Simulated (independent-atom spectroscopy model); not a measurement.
## Ion backscattering of CsCrF₄

Material: CsCrF₄, density 3.91 g/cm³ (from a DFT-relaxed cell). Simulated ion backscattering from a thin film (Rutherford cross sections with L'Ecuyer screening, mean atomic weights, no energy loss or resonances); ideal resolution, and atoms about as light as the ion give no peak.

Input settings:

```yaml
task: "rbs"
elements: ["Cs", "Cr", "F"]
counts: [1, 1, 4]
density: 3.91   # g/cm^3
ion: "H"
ion_energy: 0.2   # MeV
scattering_angle: 150   # deg
```

Conditions: 0.2 MeV ¹H ions, scattering angle 150°.

```csv
energy (keV),assignment,relative intensity,kinematic factor,cross section (b/sr)
164.1,F,11.2,0.8203,2.99
186.0,Cr,19.7,0.9302,21.1
194.4,Cs,100.0,0.9721,107
```

Q: How do the shares of the listed intensity compare with the atomic fractions?

A: Cs: 76.4 % of the intensity, 16.7 % of the atoms; Cr: 15.1 % of the intensity, 16.7 % of the atoms; F: 8.5 % of the intensity, 66.7 % of the atoms. The Rutherford cross section grows roughly as Z².
